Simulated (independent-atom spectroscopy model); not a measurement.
Calculated: specular X-ray reflectivity by Parratt recursion with Névot-Croce roughness and Henke factors; no beam divergence or background; θ is the grazing angle of incidence, not 2θ. Photon energy 17479.3 eV (λ = 0.7093 Å).

Q: A film of ZnO lies on SiO₂ (density 2.2 g/cm³, roughness 0.31 nm). What thickness, density and surface roughness give this curve?

(θ (°), log₁₀ R): (0.060, -0.01), (0.070, -0.02), (0.080, -0.02), (0.090, -0.03), (0.100, -0.03), (0.110, -0.04), (0.120, -0.04), (0.130, -0.06), (0.140, -0.09), (0.150, -0.19), (0.160, -0.89), (0.170, -0.74), (0.180, -0.86), (0.190, -1.61), (0.200, -1.52), (0.210, -1.23), (0.220, -1.38), (0.230, -1.94), (0.240, -2.33), (0.250, -1.80), (0.260, -1.68), (0.270, -1.88), (0.280, -2.46), (0.290, -2.78), (0.300, -2.24), (0.310, -2.07), (0.320, -2.19), (0.330, -2.61), (0.340, -3.28), (0.350, -2.76), (0.360, -2.44), (0.370, -2.43), (0.380, -2.67), (0.390, -3.27), (0.400, -3.47), (0.410, -2.90), (0.420, -2.70), (0.430, -2.77), (0.440, -3.11), (0.450, -3.83)

A: The curve was made with thickness 33.3 nm, density 5.35 g/cm³ and roughness 0.44 nm. In a fit the fringe spacing fixes the thickness, the fringe contrast, and the critical angle where the film's is the higher one, the density, and the decay at high angle the roughness. Three successive clear minima on this grid, from 0.29° to 0.4°, give λ/(2Δsin θ) ≈ 37 nm without a refraction correction.
